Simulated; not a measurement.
## Property card for Si

Si:
```xyz
4
Lattice="3.8252 0.0000 0.0000 -1.9126 3.3127 0.0000 0.0000 0.0000 6.3235" Properties=species:S:1:pos:R:3 pbc="T T T"
Si     0.0000     2.2085     0.3983
Si     1.9126     1.1042     5.9253
Si     1.9126     1.1042     3.5600
Si     0.0000     2.2085     2.7635
```

Space group P6_3/mmc (No. 194); conventional cell a = b = 3.825 Å, c = 6.324 Å, α = β = 90.00°, γ = 120.00°.

Method: the unnamed program at the PBEsol level (PAW). The cell and atoms are relaxed at this level. Other levels are named where they apply.

Cell and energy:

```yaml
volume_per_atom: 20.03 Å³
density: 2.33 g/cm³
```

Electronic structure:

```yaml
band_gap: 0.30 eV (indirect)
valence_band_maximum: at Γ
conduction_band_minimum: at M (3 equivalent valleys)
smallest_direct_gap_on_the_standard_path: 0.97 eV
electron_effective_mass: 0.11, 1.1, 1.1 mₑ (principal values)
Hole effective mass, band 1 of 2 at the edge: 0.57 along x, 0.56 along z (mₑ)
Hole effective mass, band 2 of 2 at the edge: 0.13 along x, 0.56 along z (mₑ)
HSE06 gap on the PBEsol cell: 0.96 eV
```

Mechanics:

```yaml
Bulk modulus (Birch–Murnaghan fit): 93.7 GPa
Pressure derivative B′: 4.2
Elastic constants (relaxed ions, GPa): C11 = 186, C12 = 54.2, C13 = 38.9, C33 = 211, C44 = 47.1
mechanical_stability: stable (all eigenvalues of C positive)
hill_bulk_and_shear_moduli: 94.0 and 60.5 GPa
Young's modulus: 149 GPa
Poisson's ratio: 0.24
debye_temperature_from_the_elastic_constants: 619 K
```

Dielectric response:

```yaml
Electronic dielectric constant ε∞ (DFPT): 13.0 (xx = yy), 14.1 (zz)
```

Phonons:

```yaml
highest_zone_centre_frequency: 503 cm⁻¹
zone_centre_stability: no imaginary mode at Γ
dynamical_stability_on_the_path: stable (no imaginary branch)
zero_point_energy: 60.4 meV/atom
Vibrational entropy at 300 K: 20.0 J/(K·mol of atoms)
```

The workflow started from a Materials Project entry (that database holds measured and hypothetical structures alike); the Crystallography Open Database copy checked does not list it. It is not the phase usual at ambient conditions (space group No. 227). The PBEsol relaxation kept the symmetry of its start.

Potentials: the earlier of the program's two PAW sets. The files were generated under PBE; for other functionals the program regenerates the frozen cores, and for LDA and PBEsol the local potential too.
